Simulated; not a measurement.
A run. Input:

Input:
```yaml
crystal:
  lattice:
    - [3.1257965217, 0.0, 0.0]
    - [-1.5628982609, 2.7070191949, 0.0]
    - [0.0, 0.0, 9.9725940624]
  atoms:
    - { symbol: Al, position: [0.3333333333, 0.6666666667, 0.9958281914] }
    - { symbol: N, position: [0.3333333333, 0.6666666667, 0.1974869725] }
    - { symbol: Al, position: [0.6666666667, 0.3333333333, 0.2355713118] }
    - { symbol: N, position: [0.6666666667, 0.3333333333, 0.4403415269] }
    - { symbol: Si, position: [0.3333333333, 0.6666666667, 0.5038764924] }
    - { symbol: C, position: [0.3333333333, 0.6666666667, 0.6849899017] }
    - { symbol: Si, position: [0.6666666667, 0.3333333333, 0.7576333846] }
    - { symbol: C, position: [0.6666666667, 0.3333333333, 0.9369292188] }
kpoints:
  mp_grid: { grid: [15, 15, 4] }
  band_path:
    path:
      - [[0.0, 0.0, 0.0], [0.5, 0.0, 0.0], [0.3333333333, 0.3333333333, 0.0], [0.0, 0.0, 0.0], [0.0, 0.0, 0.5], [0.5, 0.0, 0.5], [0.3333333333, 0.3333333333, 0.5], [0.0, 0.0, 0.5]]  # Γ-M-K-Γ-A-L-H-A
      - [[0.5, 0.0, 0.5], [0.5, 0.0, 0.0]]  # L-M
      - [[0.3333333333, 0.3333333333, 0.5], [0.3333333333, 0.3333333333, 0.0]]  # H-K
    npoints: 12
basis: { xc_grid: 2 }
hamiltonian:
  xc: pbesol
  pseudopotentials: { paw: { folder: ./paw }, kind: paw }
scf:
  n_extra_bands: 16
  convergence: { dr2_threshold: 0.0000000001 }
  occupations: { method: gaussian, width: 0.05 }
checkpoint: { write: metal.run }
output:
  forces: true
  stress: true
  eigenvalues: true
  cutoff_correction: 700 eV
  dos:
    e_range: [-15.0, 12.0]
    de: 0.05
    nscf_kmesh: { grid: [23, 23, 7] }
    projected: { site_lists: { cell: [Al, C, N, Si] } }
```

Output (shortened):

```
Pseudopotential: Al, paw, valence charge 3
Pseudopotential: N, paw, valence charge 5
Pseudopotential: Si, paw, valence charge 4
Pseudopotential: C, paw, valence charge 4
Functional definition: PBEsol
Crystal: 8 atoms, lattice volume = 84.384 Å³
Basis set: ecut = 420 eV, 1641 PW (Γ), exchange–correlation on 48×48×144 points (8 copies of the dense FFT grid, shifted against one another)
Bands: 32, of which v1, the nominal top of the filled ones, is band 16 counted from 1 (15 counted from 0)
Symmetry: 6 space group operations
Space group: P3m1 (ITA 156), of the structure as read, at distance tolerance 4.4e-5 Å
k-points: 100 of 900 (time reversal used)
SCF iter   1: F=—  HF=-3555.506969 eV  |F-HF|=—  |Δ(HF+E_count)|=         —  Δρ=1.35e-1  dr2=2.87e1  ethr=3.10e-3  ⟨swp⟩=5.8  Hψ=16986  notcnv=0  defer=159
preconditioner: auto → none
SCF iter   2: F=—  HF=-3548.241936 eV  |F-HF|=—  |Δ(HF+E_count)|=    7.27e0  Δρ=5.14e-2  dr2=5.42e0  ethr=3.10e-3  ⟨swp⟩=3.0  Hψ=6506  notcnv=0  defer=1082
SCF iter   3: F=—  HF=-3546.881832 eV  |F-HF|=—  |Δ(HF+E_count)|=    1.36e0  Δρ=1.16e-2  dr2=5.36e-1  ethr=3.10e-3  ⟨swp⟩=3.9  Hψ=5890  notcnv=0  defer=1074
SCF iter   4: F=—  HF=-3546.873616 eV  |F-HF|=—  |Δ(HF+E_count)|=   8.22e-3  Δρ=6.68e-3  dr2=3.47e-1  ethr=1.67e-3  ⟨swp⟩=2.4  Hψ=4455  notcnv=0  defer=1025
SCF iter   5: F=—  HF=-3546.848230 eV  |F-HF|=—  |Δ(HF+E_count)|=   2.54e-2  Δρ=3.52e-3  dr2=6.99e-2  ethr=1.08e-3  ⟨swp⟩=1.2  Hψ=2808  notcnv=0  defer=1022
SCF iter   6: F=—  HF=-3546.842326 eV  |F-HF|=—  |Δ(HF+E_count)|=   5.90e-3  Δρ=9.16e-4  dr2=6.11e-3  ethr=2.18e-4  ⟨swp⟩=1.7  Hψ=2721  notcnv=0  defer=1028
SCF iter   7: F=—  HF=-3546.841871 eV  |F-HF|=—  |Δ(HF+E_count)|=   4.55e-4  Δρ=1.22e-4  dr2=6.13e-5  ethr=1.91e-5  ⟨swp⟩=1.1  Hψ=2948  notcnv=0  defer=1025
SCF iter   8: F=—  HF=-3546.841894 eV  |F-HF|=—  |Δ(HF+E_count)|=   2.27e-5  Δρ=2.98e-5  dr2=1.14e-6  ethr=1.92e-7  ⟨swp⟩=2.4  Hψ=3054  notcnv=0  defer=1025
SCF iter  12: F=-3546.841894 eV  HF=-3546.841894 eV  |F-HF|=4.50e-11  |Δ(HF+E_count)|=  8.69e-11  Δρ=1.68e-7  dr2=5.56e-11  ethr=1.00e-12  ⟨swp⟩=13.0  Hψ=23324  notcnv=0
SCF 1 converged in 12 iterations: F = -3546.841894 eV  dr2 = 5.56e-11
NSCF: frozen V_eff on 111 k-points
NSCF: frozen V_eff on 356 k-points
SCF converged after 12 iterations
Free energy (F): -3546.841894 eV
Harris-Foulkes:  -3546.841894 eV  (|F-HF|=4.50e-11)
Internal energy: -3546.840715 eV  (E = F + TS)
E sigma→0 (E₀):  -3546.841305 eV
Entropy (-TS):   -0.001180 eV (-0.147 meV/atom)
Estimated correction to a cutoff of 700 eV: -0.011462 eV
Fermi energy:    10.123276 eV
--- Per-component energies (eV) ---
  E_band       = 77.874233
  E_kinetic    = 575.060816
  E_local      = -633.172335  (includes V_loc(G=0)·N_el)
  E_nonlocal   = 180.458131
  E_hartree    = 225.407216
  E_xc         = -404.387978
  E_vxc        = -428.437548  (∫ρ·V_xc dr)
  E_paw        = -2348.185889  (= ΣΔE_a)
  E_vpaw       = -66.851088  (= ΣTr[D̂ρ^β])
  E_aug_tail   = 0.001826  (compensation charges beyond the density's cutoff)
  E_ewald      = -1142.222300
  E_core_change = 0.199798  (= ΣΔE_core)
  E_smearing   = -0.001180  (= −TS)
  E_closure    = 0.000000  (closes the sum)
  Σ components = -3546.841894   (vs F -3546.841894, Δ=0.00e0)
  [band-id]    e_kinetic+e_local+e_nonlocal+2·e_hartree+e_vxc+e_vpaw+e_augmentation_tail = 77.874235   (vs E_band 77.874233, Δ=1.75e-6)
--- Forces (eV/Å), atoms counted from 1 ---
  atom   1  Al     0.00000000     0.00000000    -0.00058605
  atom   2  N      0.00000000     0.00000000    -0.00122926
  atom   3  Al     0.00000000     0.00000000     0.00116793
  atom   4  N      0.00000000     0.00000000     0.00057658
  atom   5  Si     0.00000000     0.00000000    -0.00084860
  atom   6  C      0.00000000     0.00000000     0.00023862
  atom   7  Si     0.00000000     0.00000000     0.00124680
  atom   8  C      0.00000000     0.00000000    -0.00057020
  max |Σ_I F_I| component: 4.18e-6 eV/Å
--- Stress (GPa, compression-positive) ---
        0.007210       0.000000       0.000000
        0.000000       0.007210       0.000000
        0.000000       0.000000      -0.016748
  P = ⅓ Tr σ = -0.0008 GPa (-0.008 kbar)
--- Band table (eV; the first three rows and the last of 100) ---
  k-point 0: bands = ["-9.3826", "-6.7971", "-5.2760", "-2.3150", "0.5775", "4.1625", "4.3225", "4.4566", "4.4566", "6.5391", "6.5391", "8.0857", "8.1445", "8.1445", "9.9499", "10.2650", "10.2650", "12.9463", "14.2110", "14.3280", "14.3280", "15.9154", …
  k-point 1: bands = ["-9.3820", "-6.8095", "-5.2401", "-2.4100", "0.8656", "3.1222", "4.4567", "4.4567", "5.4148", "6.5388", "6.5388", "7.6661", "8.1450", "8.1450", "10.1051", "10.2656", "10.2656", "13.0254", "14.1466", "14.3184", "14.3184", "15.7227", …
  k-point 2: bands = ["-9.3814", "-6.8216", "-5.2035", "-2.4996", "1.2793", "2.4655", "4.4567", "4.4567", "6.2501", "6.5385", "6.5385", "7.0172", "8.1456", "8.1456", "10.2303", "10.2662", "10.2662", "13.1190", "14.0702", "14.3088", "14.3088", "15.5636", …
  k-point 99: bands = ["-7.2123", "-5.2517", "-2.5009", "-0.6005", "0.0510", "0.7307", "2.0947", "2.6224", "3.1520", "3.8000", "3.9486", "5.0167", "5.7410", "6.2631", "7.0652", "7.0836", "11.6767", "13.4772", "14.4708", "14.6870", "14.8769", "15.3467", …
```

Cost: around 110 core-seconds (rough) on shared cores.

The start of the workflow was typed in or built on a structure type; the Crystallography Open Database copy checked does not list it. Whether it is the stable phase at ambient conditions was not checked. Symmetry was held in the PBEsol relaxation; of distortions, only those at the zone centre were tested.

Potentials: the earlier of the program's two PAW sets. The files were generated under PBE; for other functionals the program regenerates the frozen cores, and for LDA and PBEsol the local potential too.

The program is a plane-wave DFT code.
